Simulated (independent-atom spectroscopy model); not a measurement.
# Angle-resolved photoemission from 4.9 nm CaF₂ on SrTiO₃

Model calculation of the angle-resolved photoelectron peak ratio of a uniform film on a substrate, with effective attenuation lengths from TPP-2M inelastic mean free paths (nominal band gaps) corrected for elastic scattering by the single-scattering albedo, Dirac-Hartree-Slater cross sections, magic-angle geometry in the dipole approximation. Angles are from the surface normal. Film CaF₂ (3.01 g/cm³) on SrTiO₃ (5.12 g/cm³), photon energy 1486.7 eV, peaks F 1s (film) and O 1s (substrate).

Attenuation lengths: 2.13 nm for the film peak in the film, 2.47 nm for the substrate peak in the film and 1.58 nm in the substrate.

The ratio is R = R∞·[1 − exp(−d/(L_f cos θ))]/exp(−d/(L_s cos θ)), with L_f and L_s the first two lengths and R∞ = 1.879 the ratio of the bulk signals, which holds the third.

```csv
emission angle (°),film/substrate ratio
0,12.3
10,12.7
20,14.2
30,17.3
40,23.8
45,29.9
50,40.0
55,58.6
```
